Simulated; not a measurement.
Se:
```
CELL_PARAMETERS angstrom
      4.86238     0.00000     0.00000
     -2.43119     4.21095     0.00000
      0.00000     0.00000     4.88384
ATOMIC_POSITIONS crystal
  Se 0.20045 0.00000 0.33333
  Se 0.00000 0.20045 0.66667
  Se 0.79955 0.79955 0.00000
```

Relaxed with HSE06. Special points in fractions of this cell's reciprocal vectors: Γ (0.000, 0.000, 0.000); M (0.500, 0.000, 0.000); K (0.333, 0.333, 0.000); A (0.000, 0.000, 0.500); L (0.500, 0.000, 0.500); H (0.333, 0.333, 0.500).

### Question
List the band energies nearest the valence-band maximum at these points for HSE06 (plane waves, PAW).

### Answer
In eV from the valence-band maximum; about four levels below and three above (degenerate sets whole), none deeper than 8.9 eV; points with the same levels are listed once.

| k | below | above |
|---|---|---|
| Γ | -3.50 -2.23 -2.23 -0.40 | 3.42 3.42 3.63 |
| M | -3.10 -2.50 -2.02 -0.80 | 3.34 3.79 4.87 |
| K | -2.56 -2.56 -2.51 -0.96 | 3.90 3.90 4.76 |
| A | -3.72 -3.72 -1.32 -1.32 -0.79 | 2.58 2.58 2.61 |
| L | -4.25 -1.27 -0.83 0.00 | 2.75 3.52 4.28 |
| H | -4.56 -4.56 -0.73 -0.34 -0.34 | 2.43 3.99 3.99 |

Space group P3_121 (trigonal Se type). Its axis ratio c/a = 1.00 departs by over 6 % from that of the usual cell of this phase: another minimum, or an error of the functional. Symmetry was held in the HSE06 relaxation; whether a distortion lowers the energy is not shown. The volume lies over 15 % above that of the usual cell of this phase: another minimum, or an error of the functional. The hybrid was solved on a coarse mesh, the path and, where they were found, the r²SCAN edge points; its band edges are the extreme levels among these. Spin–orbit coupling is left out wherever it is not named.

Potentials: the later of the program's two PAW sets.
